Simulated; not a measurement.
InGaP$_{2}$ in space group R3m (No. 160; In on 3a, Ga on 3a, P on 3a, P on 3a), DFT-PBE with PAW potentials. The conduction-band minimum lies at Γ, with 1 equivalent valley. Second derivatives d²E/dk² of the lowest band at one valley (eV·Å²), along Cartesian directions:

| direction | d²E/dk² |
|---|---|
| [100] | 133.5 |
| [010] | 133.5 |
| [001] | 92.17 |
| [110] | 133.5 |
| [101] | 112.9 |
| [011] | 112.9 |

Task: Find the principal effective masses, the density-of-states mass and the conductivity mass.

Result: Off-diagonal terms follow from H_xy = H[110] − (H_xx + H_yy)/2, and m*/mₑ = 7.620 eV·Å² over each eigenvalue: 0.057, 0.057, 0.083. One valley's DOS mass (m₁m₂m₃)^(1/3) = 0.065, conductivity mass 3/(Σ 1/mᵢ) = 0.064 mₑ.

Task: What effective density of states Nc follows at 300 K for parabolic valleys?

Result: Nc = 2.509e19 × 1 × (0.065)^(3/2) ≈ 4.2e17 cm⁻³.

The workflow started from a Materials Project entry (that database holds measured and hypothetical structures alike); the Crystallography Open Database copy checked does not list it. With In and Ga taken as one species the cell has the higher symmetry F-43m, so it may be an ordered model of a mixed-site phase. Whether it is the stable phase at ambient conditions was not checked. Symmetry was held in the PBE relaxation; whether a distortion lowers the energy is not shown. Scalar-relativistic: spin–orbit coupling is off unless named, which matters more the heavier the elements.

Potentials: the later of the program's two PAW sets.
